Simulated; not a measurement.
Phonon spectrum of Si$_{2}$SnGe

Computed with DFT PBEsol, scalar-relativistic, plane waves, PAW. Plane waves to 420 eV; Γ-centred k mesh 12×12×6; Gaussian smearing of 0.01 eV. No spin polarisation. Phonons by linear response, acoustic sum rule imposed.

Relaxed structure:
```xyz
4
Lattice="4.0732 0.0000 0.0000 0.0000 4.0732 0.0000 0.0000 0.0000 5.7927" Properties=species:S:1:pos:R:3 pbc="T T T"
Si    2.0366    0.0000    4.4529
Si    0.0000    2.0366    1.3398
Sn    0.0000    0.0000    2.8963
Ge    2.0366    2.0366    0.0000
```

The cell was built by swapping an element in a database structure (itself possibly hypothetical) and relaxing; it need not be the stable form of this composition.

Force constants from linear response on a 4×4×2 q mesh.

Question: Is the structure dynamically stable on this mesh?

Answer: Yes, on this mesh: no mode is imaginary.

Question: Give the frequencies (cm⁻¹; i marks imaginary ones) at the irreducible q points, in fractions of the reciprocal vectors, the Γ row without the LO field.

Answer:
```csv
q,star,frequencies
0.000 0.000 0.000,1,0 0 0 75 75 204 342 342 365 370 370 374
0.000 0.000 -0.500,1,62 62 80 80 127 153 344 344 353 353 369 375
0.000 0.250 0.000,4,49 66 81 95 122 186 324 343 355 362 363 370
0.000 0.250 -0.500,4,58 74 78 85 155 167 341 349 349 357 362 368
0.000 -0.500 0.000,2,67 85 103 106 156 172 324 333 347 352 364 370
0.000 -0.500 -0.500,2,53 59 63 66 187 204 346 354 355 361 365 365
0.250 0.250 0.000,4,70 71 101 118 144 176 317 341 349 351 362 370
0.250 0.250 -0.500,4,74 76 99 118 154 167 327 332 349 353 365 365
0.250 -0.500 0.000,4,82 90 90 107 173 184 328 337 341 347 361 366
0.250 -0.500 -0.500,4,81 86 94 117 168 187 320 331 348 349 361 366
-0.500 -0.500 0.000,1,68 76 76 90 207 207 337 345 345 349 351 375
-0.500 -0.500 -0.500,1,96 109 109 118 182 182 305 324 343 343 356 366
```

Cost: 1 run of about 2 core-hours, on Arm Neoverse V2 (shared hosts).